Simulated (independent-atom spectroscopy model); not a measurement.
# GdMg₃: X-ray fluorescence

Material: GdMg₃, density 3.915 g/cm³ (from a cell in the Crystallography Open Database). Calculated with the Sherman equation for a thick sample under monochromatic light: primary fluorescence only, ideal detector. Only a fixed set of main lines is modelled (Kα, Kβ; from Sc Lℓ, Lη, Lα, Lβ1-4,6,15, Lγ1-3; from Gd Mα and Mβ, which are rough), and Siegbahn partners within 80 eV are merged at their weighted mean. Lines under 1 keV or 0.3 % are left out.

Conditions: 12 keV photons, incidence 90°, take-off 30° from the surface.

| energy (keV) | assignment | relative intensity | depth (μm) |
| --- | --- | --- | --- |
| 1.185 | Gd Mα1,2 | 0.88 | 0.92 |
| 5.362 | Gd Lℓ | 3.2 | 4.1 |
| 6.050 | Gd Lη | 1.6 | 5.3 |
| 6.054 | Gd Lα1,2 | 100.0 | 5.3 |
| 6.687 | Gd Lβ4 | 12.0 | 6.4 |
| 6.713 | Gd Lβ1 | 72.5 | 6.4 |
| 6.832 | Gd Lβ3 | 17.8 | 6.6 |
| 6.867 | Gd Lβ6 | 1.2 | 6.7 |
| 7.102 | Gd Lβ2,15 | 22.8 | 7.1 |
| 7.790 | Gd Lγ1 | 8.7 | 4.4 |
| 8.098 | Gd Lγ2,3 | 4.2 | 3.7 |

The depth is the 1/e sampling depth of each line in this geometry.

No peak is listed for Mg: its lines are not excited, lie outside the range or fall under the cut.
